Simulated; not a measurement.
PbSe (rock salt, Fm-3m) under volume change, PBE (plane waves, PAW), scaled uniformly.

| V (Å³/atom) | E − E(relaxed) (meV/atom) | P (GPa) | gap on the k-mesh (eV) |
|---|---|---|---|
| 27.341 | 42.1 | 5.43 | 0.12 |
| 28.242 | 17.6 | 3.32 | 0.23 |
| 29.143 | 4.2 | 1.52 | 0.34 |
| 30.045 | 0.0 | 0.00 | 0.43 |
| 30.946 | 3.7 | -1.29 | 0.51 |
| 31.847 | 14.2 | -2.39 | 0.59 |
| 32.749 | 30.3 | -3.32 | 0.65 |

Task: What does a third-order Birch–Murnaghan fit give for V₀, B₀ and B′?

Result: V₀ = 30.04 Å³/atom, B₀ = 46.7 GPa, B′ = 4.4.

Task: How does the gap respond to pressure near equilibrium?

Result: dE_g/d ln V ≈ 2.9 eV, so dE_g/dP = −(dE_g/d ln V)/B₀ ≈ -63 meV/GPa (for the gap sampled on this mesh).

The PBE relaxation kept the symmetry of its start; of distortions, only those at the zone centre were tested. Spin–orbit coupling is left out wherever it is not named.

Potentials: the later of the program's two PAW sets.
